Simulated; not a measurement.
According to plane-wave PAW PBE, NiSe in the trigonal phase (R3m; Ni on 9b, Se on 9b) relaxes to a = 10.020 Å, c = 3.340 Å. Against the elements it lies at -0.28 eV/atom, with no fitted shifts.

Electronic character: metallic (no gap).

The first step of the workflow began from a Materials Project structure, measured or hypothetical; the Crystallography Open Database copy checked does not list it. COD files the formula under space group No. 194, so this cell is another polymorph or a model. Its standing as an ambient phase is unchecked. The PBE relaxation kept the symmetry of its start; whether a distortion lowers the energy is not shown. No spin polarisation was allowed. The references are the lowest solids computed at this level, not always the standard phases. Scalar-relativistic: spin–orbit coupling is off unless named, which matters more the heavier the elements.

Potentials: the later of the program's two PAW sets.
